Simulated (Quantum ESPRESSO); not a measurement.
# KH3F4 (changed cell): field gradients at the nuclei

```yaml
crystal:
  lattice:
    - [3.66459, 2.11575, 3.89225]
    - [-3.66459, 2.11575, 3.89225]
    - [0.00000, -4.23151, 3.89225]
  atoms:
    - { symbol: K, position: [0.00000, 0.00000, 0.00000] }
    - { symbol: K, position: [0.50000, 0.50000, 0.50000] }
    - { symbol: H, position: [0.44042, 0.25000, 0.05958] }
    - { symbol: H, position: [0.55958, 0.75000, 0.94042] }
    - { symbol: H, position: [0.05958, 0.44042, 0.25000] }
    - { symbol: H, position: [0.94042, 0.55958, 0.75000] }
    - { symbol: H, position: [0.25000, 0.05958, 0.44042] }
    - { symbol: H, position: [0.75000, 0.94042, 0.55958] }
    - { symbol: F, position: [0.75000, 0.07651, 0.42349] }
    - { symbol: F, position: [0.25000, 0.92349, 0.57651] }
    - { symbol: F, position: [0.42349, 0.75000, 0.07651] }
    - { symbol: F, position: [0.57651, 0.25000, 0.92349] }
    - { symbol: F, position: [0.07651, 0.42349, 0.75000] }
    - { symbol: F, position: [0.92349, 0.57651, 0.25000] }
    - { symbol: F, position: [0.25000, 0.25000, 0.25000] }
    - { symbol: F, position: [0.75000, 0.75000, 0.75000] }
```
The cell was made here from a computed Materials Project entry: strained by +2 % along the unique axis and by -1 % across it, atoms relaxed (PBE without dispersion, pw.x of a modified build of Quantum ESPRESSO, symmetry kept). The parent is KH3F4 in R-3c; whether this form has been observed was not checked. Stability against distortions was not tested.

Computed: field gradients by PBE PAW (JTH datasets; density from pw.x of Quantum ESPRESSO, gradients reconstructed from it by a script), 30 Ha, k-mesh 4×4×4 through Γ.

| site | site symmetry | Vzz (a.u.) | η_Q | ∣C_Q∣ (MHz) |
|---|---|---|---|---|
| K (atoms 1, 2) | -3 | 0.165 | 0.00 | 2.27 (³⁹K) |
| H (atoms 3, 4, 5, 6, 7, 8) | 2 | 0.236 | 0.01 | 0.16 (²H) |
| F1 (atoms 9, 10, 11, 12, 13, 14) | 2 | 1.883 | 0.05 | – |
| F2 (atoms 15, 16) | 32 | -0.746 | 0.00 | – |

Quadrupole moments taken as inputs (sizes, barn, from the tables of PySCF and pymatgen): ³⁹K 0.0585, ²H 0.00286.

Principal values are ordered |Vxx| ≤ |Vyy| ≤ |Vzz|, η = (Vxx − Vyy)/Vzz, and C_Q = eQVzz/h is given by its size. Cores are frozen. Against all-electron runs on small test molecules, this scheme's |Vzz| missed by +10 % on K, −3 to +1 % on H, −6 to +4 % (−29 % in KF) on F.
